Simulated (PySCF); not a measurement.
A molecule has these computed properties:

mean static polarisability (PBE/def2-TZVP, PySCF; gas phase, geometry B3LYP-D3(BJ)/def2-SVP): 59.0 bohr³
dipole moment (PBE/def2-TZVP, PySCF; gas phase, geometry B3LYP-D3(BJ)/def2-SVP): 4.99 D
mean static polarisability (CAM-B3LYP/def2-TZVP, PySCF; gas phase, geometry B3LYP-D3(BJ)/def2-SVP): 55.1 bohr³
orbital gap (CAM-B3LYP/def2-TZVP, PySCF; gas phase, geometry B3LYP-D3(BJ)/def2-SVP): 8.80 eV
orbital gap (PBE/def2-TZVP, PySCF; gas phase, geometry B3LYP-D3(BJ)/def2-SVP): 3.99 eV
dipole moment (CAM-B3LYP/def2-TZVP, PySCF; gas phase, geometry B3LYP-D3(BJ)/def2-SVP): 5.25 D
highest occupied level (CAM-B3LYP/def2-TZVP, PySCF; gas phase, geometry B3LYP-D3(BJ)/def2-SVP): -10.49 eV
highest occupied level (PBE/def2-TZVP, PySCF; gas phase, geometry B3LYP-D3(BJ)/def2-SVP): -7.64 eV

**Question.** Identify it.
(A) C3H7BFN (SMILES C=C(C)B(N)F)
(B) C5H9NO (SMILES CN1CCCC1=O)
(C) H3ClF3NTi (SMILES [NH3]->[Ti]([F])([F])([F])[Cl])
(D) C2H8BNO (SMILES CCOBN)

**Answer.** C, H3ClF3NTi (SMILES [NH3]->[Ti]([F])([F])([F])[Cl]). The others differ: C2H8BNO (SMILES CCOBN) has orbital gap 6.37 eV (PBE/def2-TZVP, PySCF) and highest occupied level -6.02 eV (PBE/def2-TZVP, PySCF); C5H9NO (SMILES CN1CCCC1=O) has highest occupied level -5.52 eV (PBE/def2-TZVP, PySCF) and orbital gap 5.26 eV (PBE/def2-TZVP, PySCF); C3H7BFN (SMILES C=C(C)B(N)F) has highest occupied level -6.24 eV (PBE/def2-TZVP, PySCF) and orbital gap 4.77 eV (PBE/def2-TZVP, PySCF).
